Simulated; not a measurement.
# How far is this Sn3As from the hull?

Method: DFT PBE, scalar-relativistic, plane waves, PAW. All cells share a 420 eV cutoff and Γ-centred k meshes spaced about 0.3 Å⁻¹ or finer (0.25 for metals, 2π included). No spin polarisation.

The zero of energy is the elements' standard structures at the same level; no fitted shifts are applied. The references include grey tin.

Temperature and zero-point effects are left out. In Sn3As R-3m, Sn4As3 R-3m an odd number of electrons in the primitive cell allows no gap without spin; a larger cell or a magnetic state could open one. The reference form of As is held partly by dispersion forces, which this level lacks.

The competitors are the elements and 4 reference phases of this chemical system (from databases or known types: Sn3As, Sn3As4, Sn4As3, SnAs), relaxed at the same level; other known phases may be missing.

The candidate was reached from: a cell proposed by chemical analogy.

Space group R-3m:H (No. 166). a = 4.094 Å, b = 4.094 Å, c = 22.430 Å, α = 90.00°, β = 90.00°, γ = 120.00°
| atom | site | symmetry | x | y | z |
| --- | --- | --- | --- | --- | --- |
| Sn | 6c | 3m | 0.3333 | 0.6667 | 0.9252 |
| Sn | 3b | -3m | 0.6667 | 0.3333 | 0.8333 |
| As | 3a | -3m | 0.0000 | 0.0000 | 0.0000 |

The lowest competing mixture at this composition:

```csv
phase,space group,source,share of atoms,ΔE_f (eV/atom)
Sn,-,element,0.4167,0.000
Sn4As3,R-3m (No. 166),COD,0.5833,-0.074
```

Question: What are the hull's energy here, the candidate's formation energy and its margin?

Answer: The hull lies at -0.043 eV/atom, the weighted sum of the last column. The candidate has 0.025 eV/atom, which is 68 meV/atom above it (69 meV/atom from unrounded values). The candidate matches no cell in the subsets of the Crystallography Open Database and the Materials Project at hand. It is metastable at best. Phonons aren't part of this comparison.
